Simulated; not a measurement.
Starting cell, CsICl2 (space group R-3m):

```
CsICl2
1.0
    6.01180     3.47092     8.01199
    0.00000     3.47092     8.01199
    3.00590    -1.73546     8.01199
Cs I Cl
2 2 4
Direct
  0.00000   0.00000   0.00000
  0.50000   0.00000   0.00000
  0.75000   0.50000   0.50000
  0.25000   0.50000   0.50000
  0.64494   0.71013   0.71013
  0.14494   0.71013   0.71013
  0.85506   0.28987   0.28987
  0.35506   0.28987   0.28987
```

The atoms are displaced by Q × the pattern below (from a DFPT mode at T = (0.5, 0.5, 0.5), largest move 1; Q in Å), at fixed cell. (q is in reciprocal vectors of the primitive cell; the cell shown is doubled to hold the pattern.)

```
atom      x      y       z
----  -----  -----  ------
Cs1   0.000  0.000   1.000
Cs2   0.000  0.000  -1.000
Cl5   0.000  0.000  -0.003
Cl6   0.000  0.000   0.003
Cl7   0.000  0.000   0.003
Cl8   0.000  0.000  -0.003
```

Atoms not listed stay in place.

Method: LDA (plane waves to 420 eV, PAW, scalar-relativistic). k mesh 7×7×7 (Γ-centred), Fermi-Dirac smearing 0.05 eV. CsICl2 was relaxed with its symmetry unable to fall. Spin-orbit coupling is left out, though I is heavy.

At one point of the scan the forces (eV/Å) are:

```json
[
 {"atom": "Cs1", "Fx": "0.000", "Fy": "0.000", "Fz": "0.254"},
 {"atom": "Cs2", "Fx": "0.000", "Fy": "0.000", "Fz": "-0.254"},
 {"atom": "I3", "Fx": "0.000", "Fy": "0.000", "Fz": "0.000"},
 {"atom": "I4", "Fx": "0.000", "Fy": "0.000", "Fz": "0.000"},
 {"atom": "Cl5", "Fx": "0.000", "Fy": "0.000", "Fz": "-0.026"},
 {"atom": "Cl6", "Fx": "0.000", "Fy": "0.000", "Fz": "-0.040"},
 {"atom": "Cl7", "Fx": "0.000", "Fy": "0.000", "Fz": "0.026"},
 {"atom": "Cl8", "Fx": "0.000", "Fy": "0.000", "Fz": "0.040"}
]
```

Q: Which point is it?
(A) Q = -0.280 Å
(B) Q = -0.187 Å
(C) Q = -0.093 Å
(D) Q = -0.047 Å

A: B, Q = -0.187 Å

(For displaced atoms, the force is minus the slope of the energy, and its curvature is a force constant, which sets phonon frequencies.)
